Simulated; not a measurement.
CdSnN2:
```
CELL_PARAMETERS angstrom
      1.62767     0.93973     5.54888
     -1.62767     0.93973     5.54888
      0.00000    -1.87947     5.54888
ATOMIC_POSITIONS crystal
  Cd 0.00000 0.00000 0.00000
  Sn 0.50000 0.50000 0.50000
  N  0.76183 0.76183 0.76183
  N  0.23817 0.23817 0.23817
```

Relaxed with r²SCAN.

Task: Give charges and volumes of the independent atoms from Bader basins, r²SCAN (plane waves, PAW).

Result: 

```json
[
 {"atom": "Cd1", "Bader charge (e)": "+1.10", "Bader volume (Å³)": "14.3"},
 {"atom": "Sn2", "Bader charge (e)": "+2.11", "Bader volume (Å³)": "11.2"},
 {"atom": "N3", "Bader charge (e)": "-1.61", "Bader volume (Å³)": "12.7"}
]
```

Space group R-3m. The start of the workflow was typed in or built on a structure type; neither database checked (COD, Materials Project) lists it. Its standing as an ambient phase is unchecked. The r²SCAN relaxation kept the symmetry of its start; whether a distortion lowers the energy is not shown. Its formation energy is positive at this level, so the cell may be metastable or incomplete. Spin–orbit coupling is left out wherever it is not named.

Potentials: the earlier of the program's two PAW sets. The files were generated under PBE; for other functionals the program regenerates the frozen cores, and for LDA and PBEsol the local potential too.
